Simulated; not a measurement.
The relaxed structure here is a generated cell of HfO2: the first start was made by placing the elements on the sites of a structure type, and the end was not matched to a known phase here, so it may be hypothetical. Known forms of HfO2 include space group No. 14, 29, 137, 225.

One stationary structure of HfO2. Computed with r2SCAN (plane waves to 500 eV, PAW, scalar-relativistic).

```cif
data_HfO2
_chemical_formula_sum 'Hf1 O2'
_space_group_name_H-M_alt 'P 1'
_space_group_IT_number 1
_cell_length_a 3.57724
_cell_length_b 3.57724
_cell_length_c 2.66157
_cell_angle_alpha 90.000
_cell_angle_beta 90.000
_cell_angle_gamma 120.000
loop_
_space_group_symop_operation_xyz
  'x, y, z'
loop_
_atom_site_label
_atom_site_type_symbol
_atom_site_fract_x
_atom_site_fract_y
_atom_site_fract_z
_atom_site_occupancy
Hf1 Hf 0.00000 0.00000 0.00000 1
O1 O 0.33333 0.66667 0.50000 1
O2 O 0.66667 0.33333 0.50000 1
```

Task: Find the space group and the Wyckoff positions (tolerance 0.01 Å).

Result: Space group P6/mmm (No. 191); a = b = 3.5772 Å, c = 2.6616 Å, α = β = 90.00°, γ = 120.00°

```csv
atom,site,symmetry,x,y,z
Hf,1a,6/mmm,0.0000,0.0000,0.0000
O,2d,-6m2,0.3333,0.6667,0.5000
```

Task: Give the shortest distances between elements (the closest pairs, up to four, under 3.6 Å).

Result: O–O 2.07 Å; Hf–O 2.46 Å; Hf–Hf 2.66 Å.

The volume per atom is 9.83 Å³. The density is 11.85 g/cm³ and the band gap is zero (metallic). The density of states at the Fermi level is about 0.40 states/eV/atom (0.05 eV Fermi–Dirac broadening, 15×15×17 k-mesh).

No spin polarisation in the result. The d or f electrons are treated with no Hubbard U.

The run could not lose the symmetry of its start: the end is stationary, and may be a saddle point rather than a minimum.

All atoms sit on sites fixed by symmetry, so only the cell could relax.
